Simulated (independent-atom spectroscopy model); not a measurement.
BaHI: electron backscattering and penetration

Material: BaHI, density 4.952 g/cm³ (from a DFT-relaxed cell). Monte Carlo simulation with 6000 electron tracks, free-atom Dirac elastic cross sections and the Joy-Luo stopping power; no straggling, secondaries or channelling.

Beam tilt 0° from the normal.

| beam (keV) | backscatter coefficient | mean exit energy / beam energy | depth holding 99 % of tracks (nm) | median deposition depth (nm) | radius holding 90 % of exits (nm) |
| --- | --- | --- | --- | --- | --- |
| 10 | 0.40 | 0.74 | 660 | 190 | 340 |
| 15 | 0.41 | 0.74 | 1300 | 360 | 650 |
| 30 | 0.43 | 0.75 | 3700 | 1100 | 2000 |

Run: 2.3 s of CPU time on 1 thread of Intel(R) Xeon(R) Processor @ 2.60GHz (shared host), peak memory 0.87 GiB.
